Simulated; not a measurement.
## Is this CaPd structure stable?

The cell was found from a structure generator's guess, not taken from experiment.

All numbers below come from an electronic-structure code, DFT PBE, scalar-relativistic, plane waves, PAW. Settings of the last relaxation (2-atom cell): 420 eV, 16×16×16 k points, Gaussian smearing of 0.10 eV, no spin polarisation.

Space group Pm-3m (No. 221). a = 3.536 Å, b = 3.536 Å, c = 3.536 Å, α = 90.00°, β = 90.00°, γ = 90.00°
| atom | site | symmetry | x | y | z |
| --- | --- | --- | --- | --- | --- |
| Ca | 1a | m-3m | 0.0000 | 0.0000 | 0.0000 |
| Pd | 1b | m-3m | 0.5000 | 0.5000 | 0.5000 |

The zero of energy is the elements' standard structures at the same level; no fitted shifts are applied.

Task: These tests were run: energy against the elements; phonons at Γ; elastic tensor. What do they show?

Result:

```tsv
test	result
energy against the elements	−0.66 eV/atom
phonons at Γ	lowest optical mode 150 cm⁻¹
elastic tensor	least eigenvalue 26 GPa
```

It fails none of these tests. Other phases of the system weren't compared here, so this isn't yet thermodynamic stability. Phonons away from Γ weren't computed.

The run for the phonons used a 16×16×16 k mesh and Fermi–Dirac smearing of 0.15 eV. The run for the elastic tensor used a 16×16×16 k mesh and Fermi–Dirac smearing of 0.15 eV.

Wall time of the runs, where recorded: PBE single point (2 atoms), 1.4 s; PBE cell relaxation (3 runs, 2 atoms), 5.5 to 81 s each; PBE phonon run, 5.6 min; PBE elastic-constant run (2 atoms), 7.6 min. They ran on one thread of Arm Neoverse V1. Each time covers all that its run computed. The hosts were shared, so the times are rough. The program was a development build.
